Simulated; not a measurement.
One crystal and one scan (scan of one atom of the cell) at two levels, PBE (plane waves to 420 eV, PAW, scalar-relativistic) and r2SCAN (plane waves to 500 eV, PAW, scalar-relativistic), each from its own relaxed cell and on its own mesh.

The crystal is Mg₂Si (antifluorite type, space group Fm-3m); one Si atom of a 3-atom cell moves by s along Cartesian [110], with its periodic images.

E stands for the smeared free energy. Mg2Si was relaxed with its symmetry unable to fall. Both scans cover s from -0.550 to 0.550 Å.

```json
[
 {"quantity": "Lattice constant a (Å)", "run 1": "6.338", "run 2": "6.365"},
 {"quantity": "Band gap of the relaxed cell, no spin-orbit coupling (eV)", "run 1": "0.45", "run 2": "0.22"},
 {"quantity": "Energy at s = 0.550 Å (meV/cell)", "run 1": "946", "run 2": "873"},
 {"quantity": "Force along the line at s = -0.550 Å (eV/Å)", "run 1": "3.935", "run 2": "3.646"},
 {"quantity": "Force constant k = d²E/ds² at s = 0 (finite differences) (eV/Å²)", "run 1": "5.29", "run 2": "4.86"}
]
```

Question: Which run is which level?

Answer: Run 2 is PBE, run 1 is r2SCAN. PBE gives the higher value for: lattice constant a. PBE gives the lower value for: band gap of the relaxed cell, no spin-orbit coupling; energy at s = 0.550 Å; force along the line at s = -0.550 Å; force constant k = d²E/ds² at s = 0. Both give the same symmetry of the curve: even: the same for both signs. Neither level is exact: the differences show how much the result hangs on the functional.

(For displaced atoms, the force is minus the slope of the energy, and its curvature is a force constant, which sets phonon frequencies.)
